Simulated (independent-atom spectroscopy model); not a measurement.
# X-ray reflectivity of NiO / MgF₂ / TiO₂ / InSb / GaN

Model calculation of the specular X-ray reflectivity by Parratt recursion with Névot-Croce roughness and Henke factors; no beam divergence or background; θ is the grazing angle of incidence, not 2θ. Photon energy 8047.8 eV; layers from the top.

```
layer  density (g/cm³)  thickness (nm)  roughness of its top (nm)
  NiO             6.08            20.2                       0.44
 MgF₂             3.08            15.3                        0.9
 TiO₂             3.79            44.8                       0.79
 InSb             5.44            22.7                       0.45
  GaN             6.15       substrate                       0.19
```

```
θ (°)  log₁₀ R
 0.06     0.00
 0.07     0.00
 0.08     0.00
 0.09     0.00
  0.1     0.00
 0.11    -0.01
 0.12    -0.01
 0.13    -0.01
 0.14    -0.01
 0.15    -0.01
 0.16    -0.01
 0.17    -0.01
 0.18    -0.01
 0.19    -0.01
  0.2    -0.01
 0.21    -0.01
 0.22    -0.01
 0.23    -0.01
 0.24    -0.02
 0.25    -0.02
 0.26    -0.02
 0.27    -0.02
 0.28    -0.04
 0.29    -0.04
  0.3    -0.04
 0.31    -0.05
 0.32    -0.08
 0.33    -0.10
 0.34    -0.14
 0.35    -0.30
 0.36    -0.42
 0.37    -0.56
 0.38    -1.04
 0.39    -1.28
  0.4    -1.39
 0.41    -1.54
 0.42    -1.54
 0.43    -1.37
 0.44    -1.15
 0.45    -1.14
 0.46    -1.28
 0.47    -1.23
 0.48    -1.12
 0.49    -1.22
  0.5    -1.53
 0.51    -1.76
 0.52    -1.78
 0.53    -1.99
 0.54    -2.45
 0.55    -2.56
```

The reflectivity stays below one half from 0.36° on. Away from its ends the grid shows 2 minima deeper than 0.02 in log₁₀ R, and log₁₀ R is -2.6 at 0.55°.
